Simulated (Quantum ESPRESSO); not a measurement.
## Electric field gradients in NaS

```yaml
crystal:
  lattice:
    - [4.45155, 0.00000, 0.00000]
    - [-2.22577, 3.85516, 0.00000]
    - [0.00000, 0.00000, 10.17580]
  atoms:
    - { symbol: Na, position: [0.00000, 0.00000, 0.00000] }
    - { symbol: Na, position: [0.00000, 0.00000, 0.50000] }
    - { symbol: Na, position: [0.33333, 0.66667, 0.25000] }
    - { symbol: Na, position: [0.66667, 0.33333, 0.75000] }
    - { symbol: S, position: [0.33333, 0.66667, 0.64419] }
    - { symbol: S, position: [0.66667, 0.33333, 0.35581] }
    - { symbol: S, position: [0.66667, 0.33333, 0.14419] }
    - { symbol: S, position: [0.33333, 0.66667, 0.85581] }
```
The cell comes from the Materials Project (a computed structure). It is NaS in P6₃/mmc; whether this form has been observed was not checked. Stability against distortions was not tested. Forces on the atoms reach 0.19 eV/Å at this level.

Convention: |Vzz| is the largest principal value, η_Q = (Vxx − Vyy)/Vzz, |C_Q| = |eQVzz/h|. Cores are frozen. Against all-electron runs on small test molecules, this scheme's |Vzz| missed by −3 % on S. Na had no test against all-electron runs. The structure is static (0 K, no zero-point motion).

Quadrupole moments taken as inputs (sizes, barn, from the tables of PySCF and pymatgen): ²³Na 0.104, ³³S 0.0678.

Problem. What do the calculations give at each independent site (field gradients by a PBE PAW density (pw.x of a modified build of Quantum ESPRESSO, JTH datasets) with the all-electron reconstruction of Petrilli and co-workers, 30 Ha, k-mesh 6×6×3 through Γ)?

Solution. 
```tsv
site	site symmetry	Vzz (a.u.)	η_Q	∣C_Q∣ (MHz)
Na1 (atoms 1, 2)	-3m	0.026	0.00	0.63 (²³Na)
Na2 (atoms 3, 4)	-6m2	under 0.02	–	under 0.49 (²³Na)
S (atoms 5, 6, 7, 8)	3m	2.823	0.00	45.0 (³³S)
```
